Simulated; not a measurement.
A starting guess for Bi:

```
CELL_PARAMETERS angstrom
      2.27160     1.31151     3.96008
     -2.27160     1.31151     3.96008
      0.00000    -2.62302     3.96008
ATOMIC_POSITIONS crystal
  Bi 0.23700 0.23700 0.23700
  Bi 0.76300 0.76300 0.76300
```

What pressure and largest force component does LDA (plane waves, PAW) find here?

-2.5 GPa and 0.23 eV/Å.

Cell and atoms are relaxed under the start's symmetry. What changes?

The volume shrinks by 5.3 % and the energy changes by -16 meV/atom; space group R-3m. Structure at the end of this first relaxation, on a coarse k-mesh:
```
CELL_PARAMETERS angstrom
      2.24559     1.29649     3.83833
     -2.24559     1.29649     3.83833
      0.00000    -2.59298     3.83833
ATOMIC_POSITIONS crystal
  Bi 0.23704 0.23704 0.23704
  Bi 0.76296 0.76296 0.76296
```

Symmetry was held in the LDA relaxation. Scalar-relativistic: spin–orbit coupling is off unless named, which matters more the heavier the elements.

Potentials: the earlier of the program's two PAW sets. The files were generated under PBE; for other functionals the program regenerates the frozen cores, and for LDA and PBEsol the local potential too.
